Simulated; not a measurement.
C:
```xyz
8
Lattice="6.9253 0.0000 0.0000 -3.4627 5.9975 0.0000 0.0000 0.0000 26.0000" Properties=species:S:1:pos:R:3 pbc="T T F"
C      0.0000     3.9983    13.0000
C      3.4627     1.9992    13.0000
C      1.2029     3.3038    13.0000
C      0.0000     5.3873    13.0000
C     -1.2029     3.3038    13.0000
C      4.6655     2.6937    13.0000
C      2.2598     2.6937    13.0000
C      3.4627     0.6102    13.0000
```
The layer is periodic in x and y and isolated along z.

In-plane strain on the r²SCAN+D4-relaxed layer, atoms relaxed; r²SCAN+D4 (plane waves, PAW). Strained cells keep their symmetry and size, so buckling under compression is not allowed; words on stability below refer to the unstrained layer.

| strain x / y (%) | ΔE (meV/atom) | tension xx (N/m) | tension yy (N/m) | work function (eV) |
|---|---|---|---|---|
| -4 / -4 | (withheld) | (withheld) | (withheld) | (withheld) |
| -2 / -2 | 25.4 | -4.11 | -4.11 | 5.15 |
| -1 / 0 | 1.6 | -0.99 | -0.90 | 5.23 |
| 0 / 0 | 0.0 | 0.00 | 0.00 | 5.26 |
| 1 / 0 | (withheld) | (withheld) | (withheld) | (withheld) |
| 2 / 2 | 23.0 | 3.38 | 3.38 | 5.36 |
| 4 / 4 | 87.3 | 6.14 | 6.14 | 5.46 |

**Question.** Fill in the missing entries.

**Answer.** 
- 1 / 0, ΔE (meV/atom): 1.6
- 1 / 0, tension xx (N/m): 0.99
- 1 / 0, tension yy (N/m): 0.84
- 1 / 0, work function (eV): 5.28
- -4 / -4, ΔE (meV/atom): 107.2
- -4 / -4, tension xx (N/m): -9.07
- -4 / -4, tension yy (N/m): -9.07
- -4 / -4, work function (eV): 5.04

Space group P6/mmm (α-graphyne-type). The layer was typed in or built on a layer type; whether it exists free-standing was not checked. It is flat by the symmetry kept. Symmetry was held in the r²SCAN+D4 relaxation; whether a distortion lowers the energy is not shown.

Potentials: the later of the program's two PAW sets.
